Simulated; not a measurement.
**Is this ZnPbF stable against decomposition?**

The calculation used DFT PBE, scalar-relativistic, plane waves, PAW. All cells share a 420 eV cutoff and Γ-centred k meshes spaced at most about 0.3 Å⁻¹ (about 0.25 or finer for metals, 2π included). No spin polarisation.

Formation energies are uncorrected and refer to the elements' standard structures at the same level (F₂ as a molecule).

These are static total energies at zero pressure. These runs have no spin–orbit coupling, which can matter for Pb.

The competitors are the elements and 8 reference phases of this chemical system (from databases or known types: PbF2, PbF3, PbF4, Zn2Pb, ZnF2, ZnPb2F6, ZnPb3, ZnPbF6), relaxed at the same level; other known phases may be missing.

The candidate was reached from: VClO type (Pmmn).

```
Zn Pb F
1.0
     3.58643    0.00000    0.00000
     0.00000    3.80871    0.00000
     0.00000    0.00000    9.18547
Zn Pb F
2 2 2
Direct
  0.00000 0.50000 0.13268
  0.50000 0.00000 0.86731
  0.00000 0.00000 0.37576
  0.50000 0.50000 0.62425
  0.00000 0.00000 0.99263
  0.50000 0.50000 0.00737
```

Problem. Is it stable, and against what?

Solution. Not stable. Its formation energy is -0.953 eV/atom. The lowest competing mixture at this composition is this:

```tsv
phase	space group	source	share of atoms	ΔE_f (eV/atom)
Zn	-	element	0.3333	-0.0039
Pb	-	element	0.1667	-0.0066
PbF2	Fm-3m (No. 225)	Materials Project	0.5000	-2.371
```

The lowest database cells of Zn (-0.0039) and Pb (-0.0066) lie slightly below the reference, hence the non-zero entries.

The mixture lies at -1.188 eV/atom, and the candidate lies 0.23 eV/atom above it (0.24 eV/atom from unrounded values). The candidate matches no cell in the subsets of the Crystallography Open Database and the Materials Project at hand. The margin is far too high for a likely synthesis.
